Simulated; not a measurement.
Relaxed ZrSi$_{2}$ (C49 type, space group Cmcm):

```
ZrSi2
1.0
    1.84445    -7.43130     0.00000
    1.84445     7.43130     0.00000
    0.00000     0.00000     3.66690
Si Zr
4 2
Direct
  0.94829   0.05171   0.75000
  0.05171   0.94829   0.25000
  0.24980   0.75020   0.75000
  0.75020   0.24980   0.25000
  0.60586   0.39414   0.75000
  0.39414   0.60586   0.25000
```

In this cell atom 2 (Si, nearest neighbour Si at 2.392 Å; its periodic images, 3.7 Å or more away, move with it) is moved by u·(1.000, 0.000, 0.000) + v·(0.000, 1.000, 0.000); the rest is frozen.

Calculation: r2SCAN (plane waves to 500 eV, PAW, scalar-relativistic). k mesh 11×11×10 (Γ-centred), Fermi-Dirac smearing 0.05 eV. Energies are smeared free energies. Points where atoms come too close for the PAW data are left out (x in tables, blank in figures). With partly filled bands, energies and forces of such displacements shift with the k mesh and the smearing. Relaxed ZrSi2 has the space group of a phase filed in the COD or a table of measured cells, and wasn't matched to it further. The PAW data are the program's earlier set. ZrSi2 is run without spin polarisation. ZrSi2 was relaxed with its symmetry unable to fall. The last digit holds for this mesh only.

Changes of ΔE (meV/cell) from the point u = 0.000 Å, v = 0.000 Å when one coordinate moves alone (two changes are said to add if the coupling is within 5 % of the smaller one, nearly so within 20 %):

```csv
point,change
"u = 0.000 Å, v = -0.600 Å",831.3
"u = 0.000 Å, v = -0.400 Å",450.5
"u = 0.000 Å, v = -0.200 Å",136.6
"u = -0.600 Å, v = 0.000 Å",1632.0
"u = -0.400 Å, v = 0.000 Å",736.2
"u = -0.200 Å, v = 0.000 Å",185.1
"u = 0.200 Å, v = 0.000 Å",185.1
"u = 0.400 Å, v = 0.000 Å",736.2
"u = 0.600 Å, v = 0.000 Å",1632.0
"u = 0.000 Å, v = 0.200 Å",181.2
"u = 0.000 Å, v = 0.400 Å",817.6
"u = 0.000 Å, v = 0.600 Å",2013.0
```

Problem. What is the change at u = 0.600 Å, v = -0.600 Å, where both move, and how far is it from the sum?

Solution. The sum of the single changes is 1632.0 + (831.3) = 2463.3; the calculation gives 3037.4, so the coupling contributes 574.1 (over 20 % of the smaller single change, not additive).

Problem. What is the change at u = -0.400 Å, v = 0.600 Å, where both move, and how far is it from the sum?

Solution. The sum of the single changes is 736.2 + (2013.0) = 2749.2; the calculation gives 2619.1, so the coupling contributes -130.1 (under 20 % of the smaller single change, nearly additive).

Problem. What is the change at u = 0.600 Å, v = -0.200 Å, where both move, and how far is it from the sum?

Solution. The sum of the single changes is 1632.0 + (136.6) = 1768.6; the calculation gives 2035.7, so the coupling contributes 267.1 (over 20 % of the smaller single change, not additive).

(For displaced atoms, the force is minus the slope of the energy, and its curvature is a force constant, which sets phonon frequencies.)
